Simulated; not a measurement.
LiCl (rock salt, space group No. 225) at seven volumes, PBEsol in a plane-wave PAW code, scaled uniformly. One row is withheld.

```json
[
 {"V (Å³/atom)": "14.773", "P (GPa)": "4.07", "gap on the k-mesh (eV)": "6.71"},
 {"V (Å³/atom)": "15.260", "P (GPa)": "2.49", "gap on the k-mesh (eV)": "6.68"},
 {"V (Å³/atom)": "15.747", "P (GPa)": "1.15", "gap on the k-mesh (eV)": "6.54"},
 {"V (Å³/atom)": "16.234", "P (GPa)": "0.00", "gap on the k-mesh (eV)": "6.35"},
 {"V (Å³/atom)": "16.721", "P (GPa)": "-0.97", "gap on the k-mesh (eV)": "6.18"},
 {"V (Å³/atom)": "17.208", "P (GPa)": "?", "gap on the k-mesh (eV)": "?"},
 {"V (Å³/atom)": "17.695", "P (GPa)": "-2.50", "gap on the k-mesh (eV)": "5.87"}
]
```

Task: Fit the shown pressures and predict the withheld one.

Result: P = (3/2)B₀(x^(7/2) − x^(5/2))[1 + (3/4)(B′ − 4)(x − 1)] with x = (V₀/V)^(2/3). Least squares on the six rows gives V₀ = 16.236 Å³/atom, B₀ = 35.1 GPa, B′ = 4.37. At V = 17.208, x = 0.9620 and P = -1.80 GPa. The run itself gave -1.80 GPa.

Task: Do the same for the gap.

Result: A parabola in y = ln(V/V₀) gives E_g = 6.37 + (-5.0)y + (-12)y² eV; at y = 0.0581 that is 6.04 eV. The run gave 6.02 eV. The parabola is only a rough fit: the gap's rise nearly stops between 15.260 and 14.773 Å³/atom, which suggests that another band edge takes over under compression, and a smooth curve through all rows blurs such a kink.

Space group Fm-3m (rock salt). The PBEsol relaxation kept the symmetry of its start.

Potentials: the later of the program's two PAW sets.
